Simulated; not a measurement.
**Is this TiSi6Mo2 stable against decomposition?**

Method: DFT PBE, scalar-relativistic, plane waves, PAW. Settings: cutoff 420 eV, Γ-centred meshes spaced at most about 0.3 Å⁻¹, and about 0.25 Å⁻¹ or finer for metals (2π included), Gaussian smearing. No spin polarisation.

Formation energies are uncorrected and refer to the elements' standard structures at the same level.

Temperature and zero-point effects are left out.

The competitors are the elements and 14 reference phases of this chemical system (from databases or known types, among them Si2Mo, Si2Mo3, Si3Mo5, SiMo, SiMo3, Ti3Si, Ti5Si, Ti5Si3), relaxed at the same level; other known phases may be missing.

The candidate was reached from: Ti/Mo ordered on a cell of Si2Mo.

```
Ti Si Mo
1.0
    -1.60522    3.99300    4.84290
     1.60522   -3.99300    4.84290
     1.60522    3.99300   -4.84290
Ti Si Mo
1 6 2
Direct
  0.00000 0.00000 0.00000
  0.33442 0.66909 0.66533
  0.66630 0.00000 0.66630
  0.99625 0.33091 0.66533
  0.00376 0.66909 0.33467
  0.33370 0.00000 0.33370
  0.66558 0.33091 0.33467
  0.66650 0.66650 0.00000
  0.33350 0.33350 0.00000
```

The lowest competing mixture at this composition:

| phase | space group | source | share of atoms | ΔE_f (eV/atom) |
| --- | --- | --- | --- | --- |
| Si2Mo | I4/mmm (No. 139) | COD | 0.6667 | -0.494 |
| TiSi2 | Cmcm (No. 63) | Materials Project | 0.3333 | -0.566 |

Task: What are the hull's energy here, the candidate's formation energy and its margin?

Result: The hull lies at -0.518 eV/atom, the weighted sum of the last column. The candidate has -0.462 eV/atom, which is 56 meV/atom above it. The candidate matches no cell in the subsets of the Crystallography Open Database and the Materials Project at hand. It is metastable at best. Whether it is a true minimum wasn't tested by phonons.
